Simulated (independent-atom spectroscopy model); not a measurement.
X-ray reflectivity of Sc / In₂O₃ / TiSi₂ / Cu / Al₂O₃

Simulated: specular X-ray reflectivity by Parratt recursion with Névot-Croce roughness and Henke factors; no beam divergence or background; θ is the grazing angle of incidence, not 2θ. Photon energy 17479.3 eV; layers from the top.

```csv
layer,density (g/cm³),thickness (nm),roughness of its top (nm)
Sc,2.96,9.99,0.47
In₂O₃,6.52,1.86,0.58
TiSi₂,3.58,3.11,0.62
Cu,8.11,3.64,0.6
Al₂O₃,3.95,substrate,0.33
```

```
θ (°)  log₁₀ R
 0.07    -0.01
 0.09    -0.02
 0.11    -0.03
 0.13    -0.07
 0.15    -0.56
 0.17    -0.94
 0.19    -0.93
 0.21    -1.16
 0.23    -1.75
 0.25    -2.45
 0.27    -1.86
 0.29    -1.66
 0.31    -1.72
 0.33    -1.94
 0.35    -2.17
 0.37    -2.19
 0.39    -2.13
 0.41    -2.17
 0.43    -2.36
 0.45    -2.72
 0.47    -3.34
 0.49    -4.53
 0.51    -4.73
 0.53    -4.81
 0.55    -4.82
 0.57    -3.95
 0.59    -3.59
 0.61    -3.52
 0.63    -3.67
 0.65    -4.10
 0.67    -5.21
 0.69    -4.90
 0.71    -4.42
 0.73    -4.48
 0.75    -4.95
 0.77    -4.88
 0.79    -4.30
 0.81    -4.04
 0.83    -4.00
 0.85    -4.15
```

The reflectivity stays below one half from 0.15° on. Away from its ends the grid shows 5 minima deeper than 0.02 in log₁₀ R, and log₁₀ R is -4.1 at 0.85°.
